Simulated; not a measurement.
GdN:
```cif
data_GdN
_chemical_formula_sum 'Gd1 N1'
_space_group_name_H-M_alt 'P 1'
_space_group_IT_number 1
_cell_length_a 3.52411
_cell_length_b 3.52411
_cell_length_c 3.52411
_cell_angle_alpha 60.000
_cell_angle_beta 60.000
_cell_angle_gamma 60.000
loop_
_space_group_symop_operation_xyz
  'x, y, z'
loop_
_atom_site_label
_atom_site_type_symbol
_atom_site_fract_x
_atom_site_fract_y
_atom_site_fract_z
_atom_site_occupancy
Gd1 Gd 0.00000 0.00000 0.00000 1
N1 N 0.50000 0.50000 0.50000 1
```
The run started spin-polarised and ended ferromagnetic.

Relaxed with PBE.

Which orbitals make up the states near the Fermi level in plane-wave PAW PBE?

Within 0.5 eV of the Fermi level: N 2p 59 %, Gd 5d 32 %, Gd 4f 7 %. Projections are on Löwdin-orthogonalised atomic valence shells; empty p or d shells of many metals are not among them.

Tabulate the density of states.

States/eV per cell of 2 atoms, in 0.25 eV bins, energy from the Fermi level.

```tsv
E (eV)	total	Gd 4f	N 2p	Gd 5d
-7.85	0.00	0.00	0.00	0.00
-7.60	0.00	0.00	0.00	0.00
-7.35	0.00	0.00	0.00	0.00
-7.10	0.00	0.00	0.00	0.00
-6.85	0.00	0.00	0.00	0.00
-6.60	0.00	0.00	0.00	0.00
-6.35	0.00	0.00	0.00	0.00
-6.10	0.00	0.00	0.00	0.00
-5.85	0.00	0.00	0.00	0.00
-5.60	0.00	0.00	0.00	0.00
-5.35	0.00	0.00	0.00	0.00
-5.10	0.00	0.00	0.00	0.00
-4.85	0.00	0.00	0.00	0.00
-4.60	0.00	0.00	0.00	0.00
-4.35	0.10	0.00	0.04	0.04
-4.10	0.37	0.05	0.16	0.11
-3.85	1.37	0.51	0.48	0.25
-3.60	3.38	2.38	0.64	0.24
-3.35	16.09	14.95	0.73	0.29
-3.10	9.26	8.39	0.51	0.24
-2.85	1.76	0.53	0.76	0.31
-2.60	1.56	0.27	0.83	0.32
-2.35	2.47	0.19	1.52	0.65
-2.10	2.94	0.21	1.88	0.74
-1.85	3.26	0.20	2.14	0.77
-1.60	3.72	0.20	2.49	0.84
-1.35	2.84	0.20	1.94	0.57
-1.10	1.53	0.16	1.05	0.27
-0.85	0.60	0.05	0.39	0.14
-0.60	0.44	0.04	0.31	0.08
-0.35	0.21	0.02	0.16	0.03
-0.10	0.09	0.01	0.06	0.01
0.15	0.07	0.00	0.03	0.03
0.40	0.14	0.01	0.03	0.10
0.65	0.23	0.02	0.04	0.17
0.90	0.34	0.06	0.05	0.23
1.15	0.54	0.17	0.06	0.31
1.40	1.32	0.80	0.06	0.44
1.65	2.44	1.94	0.06	0.40
1.90	10.89	10.45	0.07	0.31
2.15	11.85	11.26	0.15	0.40
2.40	1.89	1.37	0.17	0.34
2.65	0.91	0.40	0.14	0.34
2.90	0.79	0.21	0.13	0.42
3.15	0.82	0.15	0.14	0.50
3.40	0.87	0.12	0.14	0.56
3.65	0.87	0.10	0.14	0.58
3.90	0.96	0.08	0.16	0.65
4.15	1.02	0.07	0.16	0.70
4.40	1.07	0.05	0.17	0.73
4.65	1.19	0.04	0.19	0.82
```

Space group Fm-3m (rock salt). The cell was relaxed with PBE under the symmetry of its start. Magnetic state: ferromagnetic, chosen from 3 collinear starts compared on coarse meshes (ties went to the first, and starts can fall back to one state), not a proven ground state. The 4f shell is in the valence, and the state reached may lie above the lowest one. No Hubbard U is applied. A small band overlap can be real or an error of a semilocal functional. Scalar-relativistic: spin–orbit coupling is off unless named, which matters more the heavier the elements.

Potentials: the later of the program's two PAW sets.
